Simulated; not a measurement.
With PBEsol (plane waves, PAW), CdSe in the rock salt structure (Fm-3m) relaxes to a = 5.628 Å. Cd has 6 nearest neighbours from 2.81 Å (octahedral); Se has 6 nearest neighbours from 2.81 Å (octahedral). Against the elements it lies at -0.48 eV/atom, with no fitted shifts.

Electronic character: metallic (no gap).

The bulk modulus is 71.1 GPa. The relaxed-ion elastic constants in GPa are C11 = 125, C12 = 44.1, C44 = 26.5. The elastic constants imply a Debye temperature near 248 K. The highest mode at Γ lies at 3.00 THz.

This is a known high-pressure phase of the composition, computed here at zero pressure and temperature. The PBEsol relaxation kept the symmetry of its start; of distortions, only those at the zone centre were tested. As this level gives no gap, shear constants depend on the k-mesh and smearing (Fermi–Dirac, 0.1 eV here). As this level gives no gap, phonon frequencies hold no LO–TO term and depend on the k-mesh and smearing (Fermi–Dirac, 0.1 eV here). The references are the lowest solids computed at this level, not always the standard phases. Scalar-relativistic: spin–orbit coupling is off unless named, which matters more the heavier the elements.

Potentials: the later of the program's two PAW sets.
